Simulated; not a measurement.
ZrO2:
Space group P4₂/nmc, origin choice 1 (No. 137); a = 3.6209 Å, b = 3.6209 Å, c = 5.2831 Å, α = 90.00°, β = 90.00°, γ = 90.00°

| atom | site | symmetry | x | y | z |
|---|---|---|---|---|---|
| Zr | 2a | -4m2 | 0.0000 | 0.0000 | 0.0000 |
| O | 4d | 2mm. | 0.0000 | 0.5000 | 0.1928 |

Relaxed at zero pressure with PBE (plane waves, PAW).

### Question
The volume is lowered by 6 % and shape and atoms relax at that volume. What pressure results, and how do the axes share the change?

### Answer
11.6 GPa; a -1.5 %, b -1.5 %, c -3.0 %; the energy rises by 23 meV/atom.

### Question
The gap sampled on the k-mesh is 4.04 eV before. And after?

### Answer
4.07 eV.

### Question
Give the new structure.

### Answer

Space group P4₂/nmc, origin choice 1 (No. 137); a = 3.565 Å, b = 3.565 Å, c = 5.123 Å, α = 90.00°, β = 90.00°, γ = 90.00°

```csv
atom,site,symmetry,x,y,z
Zr,2a,-4m2,0.0000,0.0000,0.0000
O,4d,2mm.,0.0000,0.5000,0.2072
```

The phase is kept; no other phase was compared at this pressure.

Space group P4_2/nmc. This is a known high-temperature phase of the composition, computed here at zero temperature. Symmetry was held in the PBE relaxation; its stability against distortions is not shown here. The run is not spin-polarised. Spin–orbit coupling is left out wherever it is not named.

Potentials: the later of the program's two PAW sets.
